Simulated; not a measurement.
An input:

Input:
```yaml
crystal:
  lattice:
    - [2.8487447402, 0.0, 0.0]
    - [-1.4243723701, 2.4670853139, 0.0]
    - [0.0, 0.0, 4.633453343]
  atoms:
    - { symbol: Al, position: [0.6666666667, 0.3333333333, 0.75] }
    - { symbol: Al, position: [0.3333333333, 0.6666666667, 0.25] }
kpoints:
  mp_grid: { grid: [16, 16, 9] }
basis: { xc_grid: 2 }
hamiltonian:
  xc: pbesol
  pseudopotentials: { kind: paw }
scf:
  occupations: { method: gaussian, width: 0.1 }
relax:
  f_tol: 0.002
  max_steps: 60
  cell: { stress_tol: 0.015 }
output: { eigenvalues: true }
```

**Question.** How many symmetry operations and irreducible k-points will the run report?

**Answer.** 24 operations, 150 of 2304 k-points.

**Question.** With a cutoff of 420 eV, how many plane waves at Γ?

**Answer.** 627.

It took about 15 core-seconds (a rough figure) on shared server cores.

Space group P6_3/mmc (hcp (Mg type)). The workflow started from a Materials Project entry (that database holds measured and hypothetical structures alike); the Crystallography Open Database copy checked does not list it. It is not the phase usual at ambient conditions (space group No. 225). The PBEsol relaxation kept the symmetry of its start; whether a distortion lowers the energy is not shown.

Potentials: the later of the program's two PAW sets.

The program is a plane-wave DFT code.
